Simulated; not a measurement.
## Computed properties of AlV2B2

AlV$_{2}$B$_{2}$:
```
AlV2B2
1.0
    2.94414     0.00000     0.00000
   -1.47207     2.54970     0.00000
    0.00000     0.00000     7.05084
V Al B
2 1 2
Direct
  0.33333   0.66667   0.70133
  0.33333   0.66667   0.29867
  0.00000   0.00000   0.00000
  0.00000   0.00000   0.50000
  0.66667   0.33333   0.50000
```

Space group P-6m2 (No. 187); conventional cell a = 2.944 Å, b = 2.944 Å, c = 7.051 Å, α = 90.00°, β = 90.00°, γ = 120.00°.

Method: PBEsol in a plane-wave PAW code. Structure relaxed to zero pressure with the same functional. Other levels are named where they apply.

**Cell and energy**

* **Volume per atom**: 10.59 Å³
* **Density**: 4.72 g/cm³
* **Formation energy from the elements (no fitted shifts)**: -0.64 eV/atom

**Electronic structure**

- Electronic character: metallic (no gap)
- Density of states at the Fermi level: 0.49 states/eV per atom (mean over ±0.08 eV)

**Magnetism**

Magnetic order: non-magnetic (starting moments vanished)

**Mechanics**

- Bulk modulus (Birch–Murnaghan fit) = 188 GPa
- Pressure derivative B′ = 4.2

**Phonons**

Highest zone-centre frequency: 979 cm^-1
Zone-centre stability: no imaginary mode at Γ

The start of the workflow was typed in or built on a structure type; neither database checked (COD, Materials Project) lists it. Its standing as an ambient phase is unchecked. The PBEsol relaxation kept the symmetry of its start. The workflow began spin-polarised and lost its moments. As this level gives no gap, phonon frequencies hold no LO–TO term and depend on the k-mesh and smearing (Fermi–Dirac, 0.1 eV here). The references are the lowest solids computed at this level, not always the standard phases.

Potentials: the earlier of the program's two PAW sets. The files were generated under PBE; for other functionals the program regenerates the frozen cores, and for LDA and PBEsol the local potential too.
